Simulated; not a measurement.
AlN:
Space group Fm-3m (No. 225); a = b = c = 4.0345 Å, α = β = γ = 90.00°

```csv
atom,site,symmetry,x,y,z
Al,4b,m-3m,0.5000,0.5000,0.5000
N,4a,m-3m,0.0000,0.0000,0.0000
```
(The calculation used a cell of 2 atoms; values per cell refer to that cell.)

Relaxed with PBE+D3(BJ).

Task: Which orbitals make up the states near the band edges in DFT-PBE+D3(BJ) with PAW potentials?

Result: Top 1 eV of the valence band: N 2p 94 %. Bottom 1 eV of the conduction band: Al 3s 64 %, N 2s 8 %, Al 3p 7 %, outside the projected shells 19 %. Projections are on Löwdin-orthogonalised atomic valence shells; empty p or d shells of many metals are not among them.

Task: Tabulate the density of states.

Result: States/eV per cell of 2 atoms, in 0.25 eV bins, energy from the valence-band maximum.

| E (eV) | total | N 2p | Al 3p | Al 3s |
|---|---|---|---|---|
| -7.85 | 0.22 | 0.15 | 0.01 | 0.06 |
| -7.60 | 0.30 | 0.20 | 0.02 | 0.07 |
| -7.35 | 0.42 | 0.27 | 0.06 | 0.08 |
| -7.10 | 0.64 | 0.40 | 0.13 | 0.09 |
| -6.85 | 0.98 | 0.61 | 0.23 | 0.10 |
| -6.60 | 1.21 | 0.75 | 0.27 | 0.11 |
| -6.35 | 1.07 | 0.67 | 0.20 | 0.11 |
| -6.10 | 0.55 | 0.34 | 0.09 | 0.05 |
| -5.85 | 0.35 | 0.22 | 0.04 | 0.04 |
| -5.60 | 0.45 | 0.29 | 0.07 | 0.04 |
| -5.35 | 0.53 | 0.35 | 0.10 | 0.04 |
| -5.10 | 0.56 | 0.37 | 0.10 | 0.04 |
| -4.85 | 0.57 | 0.38 | 0.11 | 0.03 |
| -4.60 | 0.58 | 0.39 | 0.11 | 0.03 |
| -4.35 | 0.59 | 0.41 | 0.11 | 0.03 |
| -4.10 | 0.58 | 0.41 | 0.11 | 0.03 |
| -3.85 | 0.60 | 0.43 | 0.11 | 0.03 |
| -3.60 | 0.70 | 0.51 | 0.11 | 0.04 |
| -3.35 | 0.76 | 0.57 | 0.11 | 0.04 |
| -3.10 | 0.87 | 0.66 | 0.13 | 0.05 |
| -2.85 | 1.10 | 0.86 | 0.16 | 0.05 |
| -2.60 | 1.20 | 0.96 | 0.17 | 0.04 |
| -2.35 | 1.19 | 0.98 | 0.15 | 0.03 |
| -2.10 | 1.19 | 1.00 | 0.13 | 0.03 |
| -1.85 | 1.20 | 1.03 | 0.12 | 0.02 |
| -1.60 | 1.21 | 1.07 | 0.09 | 0.01 |
| -1.35 | 1.25 | 1.13 | 0.07 | 0.01 |
| -1.10 | 1.13 | 1.05 | 0.05 | 0.01 |
| -0.85 | 0.76 | 0.70 | 0.03 | 0.00 |
| -0.60 | 0.55 | 0.52 | 0.02 | 0.00 |
| -0.35 | 0.39 | 0.37 | 0.01 | 0.00 |
| -0.10 | 0.16 | 0.15 | 0.01 | 0.00 |
| 0.15 | 0.00 | 0.00 | 0.00 | 0.00 |
| 0.40 | 0.00 | 0.00 | 0.00 | 0.00 |
| 0.65 | 0.00 | 0.00 | 0.00 | 0.00 |
| 0.90 | 0.00 | 0.00 | 0.00 | 0.00 |
| 1.15 | 0.00 | 0.00 | 0.00 | 0.00 |
| 1.40 | 0.00 | 0.00 | 0.00 | 0.00 |
| 1.65 | 0.00 | 0.00 | 0.00 | 0.00 |
| 1.90 | 0.00 | 0.00 | 0.00 | 0.00 |
| 2.15 | 0.00 | 0.00 | 0.00 | 0.00 |
| 2.40 | 0.00 | 0.00 | 0.00 | 0.00 |
| 2.65 | 0.00 | 0.00 | 0.00 | 0.00 |
| 2.90 | 0.00 | 0.00 | 0.00 | 0.00 |
| 3.15 | 0.00 | 0.00 | 0.00 | 0.00 |
| 3.40 | 0.00 | 0.00 | 0.00 | 0.00 |
| 3.65 | 0.00 | 0.00 | 0.00 | 0.00 |
| 3.90 | 0.00 | 0.00 | 0.00 | 0.00 |
| 4.15 | 0.00 | 0.00 | 0.00 | 0.00 |
| 4.40 | 0.00 | 0.00 | 0.00 | 0.00 |
| 4.65 | 0.00 | 0.00 | 0.00 | 0.00 |
| 4.90 | 0.04 | 0.00 | 0.00 | 0.03 |
| 5.15 | 0.09 | 0.00 | 0.00 | 0.07 |
| 5.40 | 0.14 | 0.00 | 0.01 | 0.09 |
| 5.65 | 0.22 | 0.01 | 0.02 | 0.11 |
| 5.90 | 0.27 | 0.01 | 0.03 | 0.12 |
| 6.15 | 0.34 | 0.01 | 0.05 | 0.14 |
| 6.40 | 0.48 | 0.02 | 0.11 | 0.16 |
| 6.65 | 0.61 | 0.03 | 0.16 | 0.17 |
| 6.90 | 0.77 | 0.05 | 0.22 | 0.19 |
| 7.15 | 1.01 | 0.08 | 0.32 | 0.21 |
| 7.40 | 1.23 | 0.11 | 0.42 | 0.24 |
| 7.65 | 1.19 | 0.12 | 0.37 | 0.25 |
| 7.90 | 1.21 | 0.14 | 0.34 | 0.31 |
| 8.15 | 1.04 | 0.13 | 0.29 | 0.31 |
| 8.40 | 0.61 | 0.08 | 0.17 | 0.15 |
| 8.65 | 0.47 | 0.06 | 0.12 | 0.10 |
| 8.90 | 0.40 | 0.06 | 0.08 | 0.10 |
| 9.15 | 0.69 | 0.11 | 0.19 | 0.17 |
| 9.40 | 1.00 | 0.16 | 0.32 | 0.26 |

This is a known high-pressure phase of the composition, computed here at zero pressure and temperature. The PBE+D3(BJ) relaxation kept the symmetry of its start; its stability against distortions is not shown here. The volume moved by -38 % from the start of the relaxation.

Potentials: the earlier of the program's two PAW sets.
